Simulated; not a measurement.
A run. Input:

Input:
```yaml
crystal:
  lattice:
    - [3.416207411, 0.0, 0.0]
    - [-1.7081037055, 2.9585224025, 0.0]
    - [0.0, 0.0, 13.0282054324]
  atoms:
    - { symbol: Ta, position: [0.3333333333, 0.6666666667, 0.25] }
    - { symbol: Ta, position: [0.6666666667, 0.3333333333, 0.75] }
    - { symbol: Se, position: [0.3333333333, 0.6666666667, 0.8782416439] }
    - { symbol: Se, position: [0.6666666667, 0.3333333333, 0.1217583561] }
    - { symbol: Se, position: [0.6666666667, 0.3333333333, 0.3782416439] }
    - { symbol: Se, position: [0.3333333333, 0.6666666667, 0.6217583561] }
kpoints:
  mp_grid: { grid: [14, 14, 4] }
basis: { xc_grid: 2 }
hamiltonian:
  xc: pbesol
  pseudopotentials: { kind: paw }
scf:
  occupations: { method: gaussian, width: 0.05 }
relax:
  f_tol: 0.002
  max_steps: 60
  cell: { stress_tol: 0.008 }
output: { eigenvalues: true }
```

Output (shortened):

```
Pseudopotential: Ta, paw, valence charge 13
Pseudopotential: Se, paw, valence charge 16
Functional definition: PBEsol
Crystal: 6 atoms, lattice volume = 131.675 Å³
Basis set: ecut = 420 eV, 2575 PW (Γ), exchange–correlation on 48×48×180 points (8 copies of the dense FFT grid, shifted against one another)
Bands: 54, of which v1, the nominal top of the filled ones, is band 45 counted from 1 (44 counted from 0)
Symmetry: 24 space group operations
Space group: P63/mmc (ITA 194), of the structure as read, at distance tolerance 5.1e-5 Å
k-points: 72 of 784
SCF iter   1: F=—  HF=-41314.830781 eV  |F-HF|=—  |Δ(HF+E_count)|=         —  Δρ=3.83e-3  dr2=1.35e-2  ethr=1.77e-3  ⟨swp⟩=5.5  Hψ=14104  notcnv=0  defer=62
preconditioner: auto → LDOS
SCF iter   2: F=—  HF=-41314.837421 eV  |F-HF|=—  |Δ(HF+E_count)|=   6.64e-3  Δρ=8.59e-4  dr2=8.02e-4  ethr=1.50e-5  ⟨swp⟩=2.0  Hψ=8015  notcnv=0  defer=167
SCF iter   3: F=—  HF=-41314.837294 eV  |F-HF|=—  |Δ(HF+E_count)|=   1.27e-4  Δρ=4.05e-4  dr2=2.81e-4  ethr=8.91e-7  ⟨swp⟩=2.0  Hψ=6809  notcnv=0  defer=167
SCF iter   4: F=—  HF=-41314.837060 eV  |F-HF|=—  |Δ(HF+E_count)|=   2.34e-4  Δρ=1.65e-4  dr2=6.94e-5  ethr=3.12e-7  ⟨swp⟩=2.0  Hψ=6808  notcnv=0  defer=167
SCF iter   5: F=—  HF=-41314.837013 eV  |F-HF|=—  |Δ(HF+E_count)|=   4.77e-5  Δρ=5.67e-5  dr2=5.58e-6  ethr=7.71e-8  ⟨swp⟩=3.0  Hψ=6849  notcnv=0  defer=167
SCF iter   6: F=—  HF=-41314.837012 eV  |F-HF|=—  |Δ(HF+E_count)|=   5.61e-7  Δρ=1.39e-5  dr2=3.39e-7  ethr=6.20e-9  ⟨swp⟩=2.0  Hψ=4372  notcnv=0  defer=167
SCF iter   7: F=-41314.837012 eV  HF=-41314.837012 eV  |F-HF|=4.88e-9  |Δ(HF+E_count)|=   3.91e-8  Δρ=1.93e-6  dr2=8.13e-9  ethr=1.11e-10  ⟨swp⟩=8.8  Hψ=13963  notcnv=0
SCF 1 converged in 7 iterations: F = -41314.837012 eV  dr2 = 8.13e-9
relax step   1: F+E_penalty+E_count = -41314.83701199 eV  Δ(F+E_penalty+E_count) = +0.000e0 eV  max|allowed force component| = 7.049e-3 eV/Å  Δτ_max = 0.0000 Å  P = -0.023 GPa  Ω = 131.675 Å³  (7 SCF iters, dr2 threshold 1.00e-7 eV, accepted)
Crystal: 6 atoms, lattice volume = 131.754 Å³
iter 1 solved again at ethr=2.51e-7 eV; its pass at ethr=3.10e-3 eV (dr2=2.26e-4 eV) is discarded
SCF iter   1: F=—  HF=-41314.836994 eV  |F-HF|=—  |Δ(HF+E_count)|=         —  Δρ=1.92e-4  dr2=2.21e-4  ethr=2.51e-7  ⟨swp⟩=2.0  Hψ=14801  notcnv=0
preconditioner: auto → LDOS
SCF iter   2: F=—  HF=-41314.836968 eV  |F-HF|=—  |Δ(HF+E_count)|=   2.59e-5  Δρ=1.35e-4  dr2=3.36e-5  ethr=2.45e-7  ⟨swp⟩=2.0  Hψ=4825  notcnv=0
SCF iter   3: F=—  HF=-41314.836925 eV  |F-HF|=—  |Δ(HF+E_count)|=   4.32e-5  Δρ=4.33e-5  dr2=7.97e-6  ethr=3.74e-8  ⟨swp⟩=2.6  Hψ=6609  notcnv=0
SCF iter   4: F=—  HF=-41314.836917 eV  |F-HF|=—  |Δ(HF+E_count)|=   7.91e-6  Δρ=1.64e-5  dr2=1.29e-6  ethr=8.86e-9  ⟨swp⟩=2.0  Hψ=4332  notcnv=0
SCF iter   5: F=—  HF=-41314.836917 eV  |F-HF|=—  |Δ(HF+E_count)|=   1.77e-7  Δρ=3.72e-6  dr2=2.51e-8  ethr=1.44e-9  ⟨swp⟩=2.0  Hψ=4673  notcnv=0
SCF iter   6: F=-41314.836917 eV  HF=-41314.836917 eV  |F-HF|=1.44e-9  |Δ(HF+E_count)|=   3.43e-9  Δρ=1.13e-6  dr2=1.30e-9  ethr=1.77e-11  ⟨swp⟩=4.2  Hψ=13896  notcnv=0
SCF 2 converged in 6 iterations: F = -41314.836917 eV  dr2 = 1.30e-9
relax step   2: F+E_penalty+E_count = -41314.83691682 eV  Δ(F+E_penalty+E_count) = +9.516e-5 eV  max|allowed force component| = 1.944e-2 eV/Å  Δτ_max = 0.0012 Å  P = +0.007 GPa  Ω = 131.754 Å³  energy of the carried Pulay correction = -1.409e-5 eV  (6 SCF …
Crystal: 6 atoms, lattice volume = 131.653 Å³
iter 1 solved again at ethr=2.45e-7 eV; its pass at ethr=3.10e-3 eV (dr2=2.20e-4 eV) is discarded
SCF iter   1: F=—  HF=-41314.837108 eV  |F-HF|=—  |Δ(HF+E_count)|=         —  Δρ=1.88e-4  dr2=2.19e-4  ethr=2.45e-7  ⟨swp⟩=2.1  Hψ=14499  notcnv=0
preconditioner: auto → LDOS
SCF iter   2: F=—  HF=-41314.837085 eV  |F-HF|=—  |Δ(HF+E_count)|=   2.35e-5  Δρ=1.34e-4  dr2=3.41e-5  ethr=2.43e-7  ⟨swp⟩=2.0  Hψ=4825  notcnv=0
SCF iter   3: F=—  HF=-41314.837039 eV  |F-HF|=—  |Δ(HF+E_count)|=   4.60e-5  Δρ=4.10e-5  dr2=7.18e-6  ethr=3.79e-8  ⟨swp⟩=2.8  Hψ=6484  notcnv=0
SCF iter   4: F=—  HF=-41314.837031 eV  |F-HF|=—  |Δ(HF+E_count)|=   8.31e-6  Δρ=1.55e-5  dr2=1.12e-6  ethr=7.98e-9  ⟨swp⟩=2.0  Hψ=4411  notcnv=0
SCF iter   5: F=—  HF=-41314.837030 eV  |F-HF|=—  |Δ(HF+E_count)|=   1.54e-7  Δρ=3.67e-6  dr2=2.33e-8  ethr=1.24e-9  ⟨swp⟩=2.0  Hψ=4617  notcnv=0
SCF iter   6: F=—  HF=-41314.837030 eV  |F-HF|=—  |Δ(HF+E_count)|=   2.97e-9  Δρ=1.20e-6  dr2=1.57e-9  ethr=2.59e-11  ⟨swp⟩=2.0  Hψ=6984  notcnv=0
SCF iter   7: F=—  HF=-41314.837030 eV  |F-HF|=—  |Δ(HF+E_count)|=  4.80e-10  Δρ=4.64e-7  dr2=1.41e-10  ethr=1.74e-12  ⟨swp⟩=2.0  Hψ=6982  notcnv=0
SCF iter   8: F=—  HF=-41314.837030 eV  |F-HF|=—  |Δ(HF+E_count)|=  7.28e-11  Δρ=1.25e-7  dr2=1.62e-11  ethr=1.00e-12  ⟨swp⟩=1.0  Hψ=3888  notcnv=0
SCF iter   9: F=-41314.837030 eV  HF=-41314.837030 eV  |F-HF|=7.28e-12  |Δ(HF+E_count)|=  7.28e-12  Δρ=1.76e-8  dr2=2.74e-13  ethr=1.00e-12  ⟨swp⟩=4.2  Hψ=15634  notcnv=0
SCF 3 converged in 9 iterations: F = -41314.837030 eV  dr2 = 2.74e-13
relax step   3: F+E_penalty+E_count = -41314.83703039 eV  Δ(F+E_penalty+E_count) = -1.840e-5 eV  max|allowed force component| = 4.001e-4 eV/Å  Δτ_max = 0.0000 Å  P = +0.000 GPa  Ω = 131.653 Å³  energy of the carried Pulay correction = +3.909e-6 eV  (9 SCF iters, accepted)
Crystal: 6 atoms, lattice volume = 131.607 Å³
iter 1 solved again at ethr=1.52e-8 eV; its pass at ethr=3.10e-3 eV (dr2=1.36e-5 eV) is discarded
SCF iter   1: F=—  HF=-41314.837087 eV  |F-HF|=—  |Δ(HF+E_count)|=         —  Δρ=7.48e-5  dr2=1.43e-5  ethr=1.52e-8  ⟨swp⟩=2.1  Hψ=13678  notcnv=0
preconditioner: auto → LDOS
SCF iter   2: F=—  HF=-41314.837054 eV  |F-HF|=—  |Δ(HF+E_count)|=   3.24e-5  Δρ=4.93e-5  dr2=5.80e-6  ethr=1.52e-8  ⟨swp⟩=2.0  Hψ=6411  notcnv=0
SCF iter   3: F=—  HF=-41314.837041 eV  |F-HF|=—  |Δ(HF+E_count)|=   1.28e-5  Δρ=6.12e-6  dr2=1.11e-7  ethr=6.44e-9  ⟨swp⟩=2.0  Hψ=5111  notcnv=0
SCF iter   4: F=—  HF=-41314.837041 eV  |F-HF|=—  |Δ(HF+E_count)|=   7.45e-9  Δρ=2.25e-6  dr2=1.69e-8  ethr=1.24e-10  ⟨swp⟩=2.0  Hψ=4795  notcnv=0
SCF iter   5: F=—  HF=-41314.837041 eV  |F-HF|=—  |Δ(HF+E_count)|=   2.31e-9  Δρ=7.95e-7  dr2=1.34e-9  ethr=1.88e-11  ⟨swp⟩=2.9  Hψ=6846  notcnv=0
SCF iter   6: F=-41314.837041 eV  HF=-41314.837041 eV  |F-HF|=2.55e-10  |Δ(HF+E_count)|=  1.67e-10  Δρ=3.25e-7  dr2=2.76e-10  ethr=1.00e-12  ⟨swp⟩=4.1  Hψ=13772  notcnv=0
SCF 4 converged in 6 iterations: F = -41314.837041 eV  dr2 = 2.76e-10
relax step   4: F+E_penalty+E_count = -41314.83704148 eV  Δ(F+E_penalty+E_count) = -1.110e-5 eV  max|allowed force component| = 1.707e-4 eV/Å  Δτ_max = 0.0007 Å  P = -0.003 GPa  Ω = 131.607 Å³  energy of the carried Pulay correction = +1.227e-5 eV  (6 SCF …
Crystal: 6 atoms, lattice volume = 131.607 Å³
iter 1 solved again at ethr=3.16e-8 eV; its pass at ethr=3.10e-3 eV (dr2=2.84e-5 eV) is discarded
SCF iter   1: F=—  HF=-41314.837071 eV  |F-HF|=—  |Δ(HF+E_count)|=         —  Δρ=1.07e-6  dr2=5.72e-10  ethr=3.16e-8  ⟨swp⟩=3.6  Hψ=25350  notcnv=0
preconditioner: auto → LDOS
SCF iter   2: F=—  HF=-41314.837029 eV  |F-HF|=—  |Δ(HF+E_count)|=   4.20e-5  Δρ=5.39e-7  dr2=8.30e-10  ethr=1.00e-12  ⟨swp⟩=3.5  Hψ=9539  notcnv=0
SCF iter   3: F=—  HF=-41314.837029 eV  |F-HF|=—  |Δ(HF+E_count)|=  2.18e-10  Δρ=1.60e-7  dr2=2.74e-11  ethr=1.00e-12  ⟨swp⟩=2.0  Hψ=5110  notcnv=0
SCF iter   4: F=—  HF=-41314.837029 eV  |F-HF|=—  |Δ(HF+E_count)|=  1.46e-11  Δρ=4.14e-8  dr2=4.16e-12  ethr=1.00e-12  ⟨swp⟩=1.0  Hψ=3888  notcnv=0
SCF iter   5: F=-41314.837029 eV  HF=-41314.837029 eV  |F-HF|=0.00e0  |Δ(HF+E_count)|=  1.46e-11  Δρ=2.32e-8  dr2=1.21e-12  ethr=1.00e-12  ⟨swp⟩=5.1  Hψ=16534  notcnv=0
SCF 5 converged in 5 iterations: F = -41314.837029 eV  dr2 = 1.21e-12
relax step   5: F+E_penalty+E_count = -41314.83702896 eV  Δ(F+E_penalty+E_count) = +1.253e-5 eV  max|allowed force component| = 1.699e-4 eV/Å  Δτ_max = 0.0000 Å  P = -0.003 GPa  Ω = 131.607 Å³  stress off target by 3.38e-3 GPa  SCF on the basis re-selected at …
basis re-selected at this cell: Δ(F+E_penalty+E_count) = +1.253e-5 eV, ΔP =  0.000 GPa vs the last step
the relaxation is at rest under the 24 symmetry operations that the run kept from its start: a minimum is not shown …
SCF converged after 5 iterations
Stability not checked: this state was not tested for a lower state beside it, because too few of the mixer's solves of this state at the end of the SCF gave a …
Free energy (F): -41314.837029 eV
Harris-Foulkes:  -41314.837029 eV  (|F-HF|=0.00e0)
Internal energy: -41314.828913 eV  (E = F + TS)
E sigma→0 (E₀):  -41314.832971 eV
Entropy (-TS):   -0.008116 eV (-1.353 meV/atom)
Fermi energy:    10.965287 eV
--- Per-component energies (eV) ---
  E_band       = -1756.409775
  E_kinetic    = 1209.526092
  E_local      = -11371.491770  (includes V_loc(G=0)·N_el)
  E_nonlocal   = -2336.670630
  E_hartree    = 5451.933676
  E_xc         = -849.297858
  E_vxc        = -802.597687  (∫ρ·V_xc dr)
  E_paw        = -24016.245976  (= ΣΔE_a)
  E_vpaw       = 640.958833  (= ΣTr[D̂ρ^β])
  E_aug_tail   = -0.002007  (compensation charges beyond the density's cutoff)
  E_ewald      = -9407.041534
  E_core_change = 4.461095  (= ΣΔE_core)
  E_smearing   = -0.008116  (= −TS)
  E_closure    = 0.000000  (closes the sum)
  Σ components = -41314.837029   (vs F -41314.837029, Δ=0.00e0)
  [band-id]    e_kinetic+e_local+e_nonlocal+2·e_hartree+e_vxc+e_vpaw+e_augmentation_tail = -1756.409817   (vs E_band -1756.409775, Δ=-4.24e-5)
--- Forces (eV/Å), atoms counted from 1 ---
  atom   1  Ta     0.00000000     0.00000000     0.00000000
  atom   2  Ta     0.00000000     0.00000000     0.00000000
  atom   3  Se     0.00000000     0.00000000    -0.00016989
  atom   4  Se     0.00000000     0.00000000     0.00016989
  atom   5  Se     0.00000000     0.00000000    -0.00016989
  atom   6  Se     0.00000000     0.00000000     0.00016989
  max |Σ_I F_I| component: 1.85e-17 eV/Å
--- Stress (GPa, compression-positive) ---
       -0.003379       0.000000       0.000000
        0.000000      -0.003379       0.000000
        0.000000       0.000000      -0.000953
  P = ⅓ Tr σ = -0.0026 GPa (-0.026 kbar)
--- Band table (eV; the first three rows and the last of 72) ---
  k-point 0: bands = ["-56.9333", "-56.9333", "-36.1933", "-36.1933", "-36.1933", "-36.1933", "-36.1929", "-36.1929", "-36.1929", "-36.1929", "-36.1751", "-36.1751", "-36.1748", "-36.1748", "-36.1742", "-36.1742", "-36.1739", "-36.1739", "-36.1669", …
  k-point 1: bands = ["-56.9333", "-56.9333", "-36.1933", "-36.1933", "-36.1933", "-36.1933", "-36.1929", "-36.1929", "-36.1929", "-36.1929", "-36.1750", "-36.1750", "-36.1749", "-36.1749", "-36.1741", "-36.1741", "-36.1740", "-36.1740", "-36.1669", …
  k-point 2: bands = ["-56.9333", "-56.9333", "-36.1933", "-36.1933", "-36.1933", "-36.1933", "-36.1929", "-36.1929", "-36.1929", "-36.1929", "-36.1749", "-36.1749", "-36.1749", "-36.1749", "-36.1740", "-36.1740", "-36.1740", "-36.1740", "-36.1668", …
  k-point 71: bands = ["-56.9226", "-56.9226", "-36.1923", "-36.1923", "-36.1916", "-36.1916", "-36.1912", "-36.1912", "-36.1911", "-36.1911", "-36.1759", "-36.1759", "-36.1751", "-36.1751", "-36.1748", "-36.1748", "-36.1747", "-36.1747", "-36.1654", …
--- Relaxed structure (4 steps of the walk, 3 accepted, 1 SCFs on fresh bases) ---
  F+E_penalty+E_count = -41314.83702896 eV   max|allowed force component| = 1.699e-4 eV/Å   (the final SCF, on the basis selected at the relaxed cell)
  cell:  # Å, volume = 131.6066 Å³
    - [3.4166919397800903, 0.0, 0.0]
    - [-1.7083459698900452, 2.95894201675509, 0.0]
    - [0.0, 0.0, 13.017732595611108]
  atoms:
    - { symbol: Ta, position: [0.3333333333333333, 0.6666666666666666, 0.25] }
    - { symbol: Ta, position: [0.6666666666666666, 0.3333333333333333, 0.7500000000000001] }
    - { symbol: Se, position: [0.3333333333333333, 0.6666666666666666, 0.8782946447984007] }
    - { symbol: Se, position: [0.6666666666666666, 0.3333333333333333, 0.12170535520159934] }
    - { symbol: Se, position: [0.6666666666666666, 0.3333333333333333, 0.3782946447984008] }
    - { symbol: Se, position: [0.3333333333333333, 0.6666666666666666, 0.6217053552015996] }
```

Cost: around 110 core-seconds (rough) on shared cores.

Space group P6_3/mmc. The first step of the workflow began from a Materials Project structure, measured or hypothetical; the Crystallography Open Database files this formula in space group No. 194, but the cells were not matched. Its standing as an ambient phase is unchecked. The PBEsol relaxation kept the symmetry of its start; its stability against distortions is not shown here. No spin polarisation was allowed. A crystal of weakly bound layers computed without a dispersion correction: the cell and the soft elastic constants depend strongly on that. Spin–orbit coupling is left out wherever it is not named.

Potentials: the later of the program's two PAW sets.

The program is a plane-wave DFT code.
